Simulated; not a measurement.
# AcSb (zincblende structure)

Computed with an electronic-structure code (plane waves, PAW, 600 eV cutoff): PBEsol, scalar-relativistic, no spin polarisation, 6×6×6 k-mesh, Gaussian smearing of 0.05 eV; PAW files: the program's generated set soft_2.

```
Ac Sb
1.0
     0.00000    3.71241    3.71241
     3.71241    0.00000    3.71241
     3.71241    3.71241    0.00000
Ac Sb
1 1
Direct
  0.00000 0.00000 0.00000
  0.25000 0.25000 0.25000
```

This is a trial structure made by placing the elements on a prototype's sites, so it needn't be the stable form.

The run above is the reference. The same cell was run again with other input settings; several of them aren't fit for production, so the rows show the settings' effect and aren't properties of the material.

| keys changed | outcome | ΔE (meV/atom) | P (GPa) | gap on the mesh (eV) | cell moment (μB) | largest force component (eV/Å) | SCF iterations | rough core-seconds | new warnings |
| --- | --- | --- | --- | --- | --- | --- | --- | --- | --- |
| none (reference) | converged | 0.0 | 0.0 | 1.27 | – | 0.000 | – | – | – |
| basis.ecutwfc: 600 → "58.8 Ry" | converged | -0.2 | 0.0 | 1.27 | – | 0.000 | 8 | 5 | – |
| basis.ecutwfc: 600 → "400 eV"; hamiltonian.xc: "pbesol" → "revpbe" | converged | – | 2.0 | 1.43 | – | 0.000 | 8 | 1.8 | cutoff below recommended |
| scf.occupations.width: 0.05 → null; scf.occupations.method: "gaussian" → "tetrahedron"; scf.eigensolver.kind: "davidson"; kpoints.mp_grid.grid: [6, 6, 6] → [4, 4, 4] | converged | 0.4 | 0.0 | 1.25 | – | 0.000 | 8 | 2.3 | band table not solved further; tetrahedron derivatives may miss energy slope |
| scf.n_extra_bands: 16; basis.ecutwfc: 600 → "58.8 Ry"; scf.mixing.preconditioner: "kerker_dos" | converged | -0.2 | 0.0 | 1.27 | – | 0.000 | 7 | 5 | – |
| scf.n_extra_bands: 32; scf.occupations.width: 0.05 → null; scf.occupations.method: "gaussian" → "tetrahedron"; hamiltonian.dispersion: "d4" | converged | – | -2.7 | 1.27 | – | 0.000 | 7 | 4 | band table not solved further; dispersion switch in reach; tetrahedron derivatives may miss energy slope |
| scf.eigensolver.kind: "davidson"; basis.precision: "f64" | converged | 0.0 | 0.0 | 1.27 | – | 0.000 | 8 | 4 | – |
| scf.convergence.dr2_threshold: 1e-05 | converged | 0.0 | 0.0 | 1.27 | – | 0.000 | 6 | 4 | force scf threshold loose; stress scf threshold loose |

These changes also left energy (to 0.1 meV/atom), pressure, gap, moment and forces as in the reference: accuracy: "low"; scf.mixing.algorithm: "broyden"; scf.mixing.beta: 0.5.

ΔE is the energy with the smearing extrapolated to zero. It is left out where the change alters the Hamiltonian or the spin treatment. The varied runs start from atomic densities (corrected by the program's trained start where that serves), with the default search for lower states unless a row changes it.

What happens with these changes: hamiltonian.xc: "pbesol" → "lda"?

outcome converged, P (GPa) -0.8, gap on the mesh (eV) 1.24, largest force component (eV/Å) 0.000, SCF iterations 7, rough core-seconds 2.6.

The pair part of a dispersion correction pulls inward (a three-body part mostly pushes out), and in metals and ionic crystals with large ions it often overbinds.

Of the reference: Semilocal functionals underestimate band gaps, commonly by a third or more. Spin–orbit coupling, which matters for such heavy elements, is left out.

Hardware used for the timed runs behind this: 4 threads of AMD EPYC 9R45 (Zen 5). The hosts were shared, and the program was a development build.
